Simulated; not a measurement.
Calculated with an electronic-structure code: MgCd$_{3}$, vacancy hop by nudged elastic band

Input:

```yaml
crystal:
  lattice:
    - [6.329367, 2.9e-07, 0.0]
    - [-3.16468375, 5.48139386, 0.0]
    - [0.0, 0.0, 10.244976]
  atoms:
    - { symbol: Mg, position: [0.33705457, 0.66999524, 0.1240044] }
    - { symbol: Mg, position: [0.66715721, 0.33216397, 0.37149219] }
    - { symbol: Cd, position: [0.83196685, 0.66964148, 0.12708156] }
    - { symbol: Cd, position: [0.1670283, 0.83415454, 0.37720943] }
    - { symbol: Cd, position: [0.33656808, 0.16811785, 0.12309928] }
    - { symbol: Cd, position: [0.17272552, 0.33340728, 0.37573994] }
    - { symbol: Cd, position: [0.83236598, 0.16545646, 0.12552553] }
    - { symbol: Cd, position: [0.66921503, 0.83699624, 0.37381592] }
    - { symbol: Mg, position: [0.33632442, 0.6682771, 0.62590914] }
    - { symbol: Mg, position: [0.67299448, 0.33444862, 0.8730857] }
    - { symbol: Cd, position: [0.83292896, 0.66664163, 0.62358854] }
    - { symbol: Cd, position: [0.16561545, 0.83012251, 0.87339786] }
    - { symbol: Cd, position: [0.33608074, 0.16610034, 0.62223887] }
    - { symbol: Cd, position: [0.16864031, 0.34082408, 0.87515448] }
    - { symbol: Cd, position: [0.83541296, 0.17214698, 0.62694348] }
kpoints:
  mp_grid: { grid: [3, 3, 2] }
magnetization:
  spin_polarized: false
scf:
  occupations: { method: fermi_dirac, width: 0.1 }
hamiltonian:
  pseudopotentials: { kind: paw }
  xc: pbe
basis:
  ecutwfc: 420
neb:
  images: 5
  relax_end_points: true
  climbing: true
  f_tol: 0.05
  max_iterations: 40
  order_check: false
  final_atoms:
    - { symbol: Mg, position: [0.33705457, 0.66999524, 0.1240044] }
    - { symbol: Mg, position: [0.66715721, 0.33216397, 0.37149219] }
    - { symbol: Cd, position: [0.83196685, 0.66964148, 0.12708156] }
    - { symbol: Cd, position: [0.1670283, 0.83415454, 0.37720943] }
    - { symbol: Cd, position: [0.33656808, 0.16811785, 0.12309928] }
    - { symbol: Cd, position: [0.17272552, 0.33340728, 0.37573994] }
    - { symbol: Cd, position: [0.6672714, -0.17054905, -0.1280611] }
    - { symbol: Cd, position: [0.66921503, 0.83699624, 0.37381592] }
    - { symbol: Mg, position: [0.33632442, 0.6682771, 0.62590914] }
    - { symbol: Mg, position: [0.67299448, 0.33444862, 0.8730857] }
    - { symbol: Cd, position: [0.83292896, 0.66664163, 0.62358854] }
    - { symbol: Cd, position: [0.16561545, 0.83012251, 0.87339786] }
    - { symbol: Cd, position: [0.33608074, 0.16610034, 0.62223887] }
    - { symbol: Cd, position: [0.16864031, 0.34082408, 0.87515448] }
    - { symbol: Cd, position: [0.83541296, 0.17214698, 0.62694348] }
```

Launch command:

```bash
dft run input.yaml --threads 4 --pin off --max-ram 8192MiB --backend cpu --events-out ev --progress --plain --runs-dir out
```

Origin of the cell: a database entry, scaled a little.

The cell is 1×1×2 cells of MgCd3 with one Cd taken out; atom 7 (Cd) hops into the empty site, 3.19 Å away before the end points are relaxed. All atoms were shaken by about 0.02 Å first.

Output (shortened):

```
Warning: neb: disabling space-group detection — the band's intermediate images generally break the endpoint symmetry, so no spatial operation reduces the k-mesh or symmetrises the density, ex […]
Pseudopotentials: kind: paw
Pseudopotential: Mg, paw, valence charge 10, recommended cutoff 420 eV (normal), Mg.paw
Pseudopotential: Cd, paw, valence charge 20, recommended cutoff 420 eV (normal), Cd.paw
Functional definition: PBE
  exchange = pbe_x(kappa = kappa, mu = beta*pi^2/3)
  correlation = pbe_c(beta = beta)
parallel-image band execution: 4 concurrent image workers
NEB image 0
Crystal: 15 atoms, lattice volume = 355.437 Å³
Basis set: ecut = 420 eV, 6947 PW (Γ), exchange–correlation on 90×90×144 points (8 copies of the dense FFT grid, shifted against one another)
Bands: 156, of which v1, the nominal top of the filled ones, is band 130 counted from 1 (129 counted from 0)
[… 6 lines left out …]
Initial density: superposition of atomic densities (neutral atoms: chi_scale 0, normalization atom), corrected by the library's trained network
Functional: x = pbe(κ = 0.804, μ = 0.219515), c = pbe(β = 0.066725)
SCF iter   1: F=—  HF=-98494.321490 eV  Δρ=1.67e-3  dr2=7.19e-2  defer=48
SCF iter   2: F=—  HF=-98494.314659 eV  Δρ=8.45e-4  dr2=3.96e-3  defer=69
SCF iter   3: F=—  HF=-98494.314816 eV  Δρ=7.47e-4  dr2=3.22e-3  defer=69
SCF iter   4: F=—  HF=-98494.314023 eV  Δρ=1.25e-4  dr2=8.11e-5  defer=69
SCF iter   5: F=—  HF=-98494.313993 eV  Δρ=7.88e-5  dr2=1.89e-5  defer=69
SCF iter   6: F=—  HF=-98494.313988 eV  Δρ=1.41e-5  dr2=8.53e-7  defer=69
SCF iter   7: F=-98494.313988 eV  HF=-98494.313988 eV  Δρ=4.13e-6  dr2=7.25e-8
NEB iter   1: max|band force component| = 6.067e-1 eV/Å  barrier→ = 0.5058 eV  barrier← = 0.5058 eV  Δτ_max = 0.1803 Å  (53 SCF iters)
NEB iter   2: max|band force component| = 1.443e-1 eV/Å  barrier→ = 0.2021 eV  barrier← = 0.2021 eV  CI = image 3  Δτ_max = 0.0735 Å  (38 SCF iters)
NEB iter   3: max|band force component| = 4.549e-2 eV/Å  barrier→ = 0.1789 eV  barrier← = 0.1789 eV  CI = image 3  Δτ_max = 0.0837 Å  (31 SCF iters)
NEB iter   4: max|band force component| = 1.110e-1 eV/Å  barrier→ = 0.1662 eV  barrier← = 0.1662 eV  CI = image 3  Δτ_max = 0.0856 Å  (7 SCF iters)
NEB iter   5: max|band force component| = 3.530e-2 eV/Å  barrier→ = 0.1633 eV  barrier← = 0.1633 eV  CI = image 3  Δτ_max = 0.0000 Å  (32 SCF iters)
--- NEB band (7 images, 5 band iterations, 161 SCF iterations, 40 more in tests of the images' electronic states and relaxations of end points) ---
  forward barrier  = 0.163291 eV
  backward barrier = 0.163285 eV
  lagrangian_above_aufbau_ev (what the smearing adds, to first order; not taken off the barriers): saddle image -0.109890 eV, end points -0.099290 and -0.099464 eV
  climbing image's point = of an order that was not read
  energies are F+E_penalty+E_count in eV, relative to image 0
  image     s (Å)  Δ vs image 0  max|band force component| (eV/Å)
      0    0.0000      0.000000                                 —
      1    0.5349      0.046253                          1.958e-2
      2    1.0700      0.128292                          3.520e-2
  *   3    1.6050      0.163291                          1.394e-2
      4    2.1409      0.128280                          3.530e-2
      5    2.6769      0.046111                          1.968e-2
      6    3.2126      0.000006                                 —
```

The converged band:

```json
{"image": "0", "path over all atoms (Å)": "0.00", "ΔF (eV)": "0.000", "Cd x": "4.76", "y": "0.86", "z (Å)": "1.19"}
{"image": "1", "path over all atoms (Å)": "0.53", "ΔF (eV)": "0.046", "Cd x": "4.69", "y": "0.59", "z (Å)": "0.86"}
{"image": "2", "path over all atoms (Å)": "1.07", "ΔF (eV)": "0.128", "Cd x": "4.64", "y": "0.30", "z (Å)": "0.44"}
{"image": "3", "path over all atoms (Å)": "1.61", "ΔF (eV)": "0.163", "Cd x": "4.59", "y": "0.01", "z (Å)": "-0.01"}
{"image": "4", "path over all atoms (Å)": "2.14", "ΔF (eV)": "0.128", "Cd x": "4.64", "y": "-0.29", "z (Å)": "-0.45"}
{"image": "5", "path over all atoms (Å)": "2.68", "ΔF (eV)": "0.046", "Cd x": "4.70", "y": "-0.58", "z (Å)": "-0.87"}
{"image": "6", "path over all atoms (Å)": "3.21", "ΔF (eV)": "0.000", "Cd x": "4.76", "y": "-0.84", "z (Å)": "-1.21"}
```

Relaxed start, forces in eV/Å:

```xyz
15
Lattice="6.329 0.000 0.000 -3.165 5.481 0.000 0.000 0.000 10.245" Properties=species:S:1:pos:R:3:forces:R:3 pbc="T T T" image=0
Mg    0.037    3.680    1.190    0.002    0.001    0.000
Mg    3.168    1.833    3.837   -0.001   -0.001    0.000
Cd    3.116    3.697    1.194    0.000    0.000    0.001
Cd   -1.560    4.555    3.838   -0.001    0.001    0.000
Cd    1.627    0.943    1.203    0.000   -0.001    0.003
Cd   -0.005    1.859    3.838    0.002   -0.001    0.000
Cd    4.757    0.856    1.195    0.000    0.000    0.000
Cd    1.582    4.570    3.837   -0.001    0.000    0.000
Mg    0.038    3.680    6.486    0.001    0.000    0.000
Mg    3.189    1.844    8.960    0.001    0.000    0.000
Cd    3.117    3.697    6.479    0.000    0.001    0.000
Cd   -1.583    4.546    8.960    0.000   -0.001   -0.001
Cd    1.628    0.944    6.472   -0.001   -0.001   -0.003
Cd   -0.021    1.842    8.960   -0.002    0.001    0.000
Cd    4.757    0.856    6.479    0.000    0.000    0.000
```

Highest image (3), forces in eV/Å:

```xyz
15
Lattice="6.329 0.000 0.000 -3.165 5.481 0.000 0.000 0.000 10.245" Properties=species:S:1:pos:R:3:forces:R:3 pbc="T T T" image=3
Mg   -0.111    3.344    1.316   -0.001    0.006   -0.009
Mg    3.234    1.796    3.800    0.003    0.005    0.000
Cd    3.143    3.583    1.333    0.003    0.014   -0.012
Cd   -1.515    4.511    3.793   -0.002   -0.001   -0.001
Cd    1.687    0.867    1.238    0.001    0.006    0.002
Cd    0.040    1.756    3.845    0.000    0.002   -0.003
Cd    4.590    0.008   -0.006   -0.006    0.000    0.000
Cd    1.573    4.640    3.742    0.000    0.005   -0.001
Mg    0.069    3.700    6.433    0.003   -0.005    0.000
Mg    3.053    2.152    8.917   -0.001   -0.006    0.009
Cd    3.205    3.741    6.389    0.000   -0.002    0.003
Cd   -1.477    4.629    8.995    0.001   -0.006   -0.002
Cd    1.649    0.985    6.440   -0.002    0.001    0.001
Cd   -0.021    1.913    8.900    0.003   -0.014    0.012
Cd    4.738    0.856    6.492    0.000   -0.005    0.001
```

Relaxed end, forces in eV/Å:

```xyz
15
Lattice="6.329 0.000 0.000 -3.165 5.481 0.000 0.000 0.000 10.245" Properties=species:S:1:pos:R:3:forces:R:3 pbc="T T T" image=6
Mg    0.024    3.654    1.274    0.002   -0.002    0.001
Mg    3.206    1.815    3.745    0.000    0.000    0.001
Cd    3.143    3.655    1.273    0.000   -0.002    0.000
Cd   -1.536    4.553    3.762   -0.001    0.001    0.003
Cd    1.581    0.950    1.273    0.001    0.002    0.000
Cd   -0.045    1.800    3.755   -0.001   -0.001   -0.001
Cd    4.758   -0.842   -1.208    0.000    0.001    0.001
Cd    1.594    4.638    3.756    0.000    0.002   -0.001
Mg    0.005    3.663    6.397   -0.001    0.001   -0.001
Mg    3.204    1.816    9.045    0.001   -0.001   -0.001
Cd    3.162    3.637    6.396    0.001    0.001    0.000
Cd   -1.537    4.553    9.030   -0.001    0.000   -0.003
Cd    1.606    0.942    6.396   -0.001   -0.001    0.000
Cd   -0.046    1.800    9.038   -0.001    0.000    0.001
Cd    4.747    0.925    6.396    0.000    0.000    0.000
```

Barrier of this path: 0.16 eV forwards, 0.16 eV backwards, after 5 band iterations.

Caveats: the k mesh is coarse if the cell is a metal; a small cell with a neutral vacancy and no spin, whose shape can make like sites unlike; the cell is held at a rescaled volume, and strain moves barriers; the hop was drawn among near neighbours and need not be the easiest path; few images and a loose tolerance, and neither the top nor the ends were tested for their order.

The run took 8.2 min on 4 threads of Arm Neoverse V2, with other jobs on the host, peak memory 3.2 GiB, from the program's own first density.
